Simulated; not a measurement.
GaAs in space group Pa-3 (No. 205; Ga on 8c, As on 8c) at seven volumes, the unnamed program at the PBEsol level (PAW), atoms relaxed at each in a fixed cubic cell. One row is withheld.

```json
[
 {"V (Å³/atom)": "18.905", "P (GPa)": "7.92"},
 {"V (Å³/atom)": "19.528", "P (GPa)": "4.82"},
 {"V (Å³/atom)": "20.151", "P (GPa)": "2.20"},
 {"V (Å³/atom)": "20.774", "P (GPa)": "0.00"},
 {"V (Å³/atom)": "21.397", "P (GPa)": "-1.85"},
 {"V (Å³/atom)": "22.021", "P (GPa)": "-3.41"},
 {"V (Å³/atom)": "22.644", "P (GPa)": "?"}
]
```

Question: Fit the shown pressures and predict the withheld one.

Answer: Third-order Birch–Murnaghan: P = (3/2)B₀(x^(7/2) − x^(5/2))[1 + (3/4)(B′ − 4)(x − 1)] with x = (V₀/V)^(2/3). Least squares on the six rows gives V₀ = 20.775 Å³/atom, B₀ = 67.19 GPa, B′ = 4.72. At V = 22.644, x = 0.9442 and P = -4.73 GPa. The run itself gave -4.72 GPa.

The first step of the workflow began from a Materials Project structure, measured or hypothetical; the Crystallography Open Database copy checked does not list it. It is not the phase usual at ambient conditions (space group No. 216). The PBEsol relaxation kept the symmetry of its start; its stability against distortions is not shown here.

Potentials: the later of the program's two PAW sets.
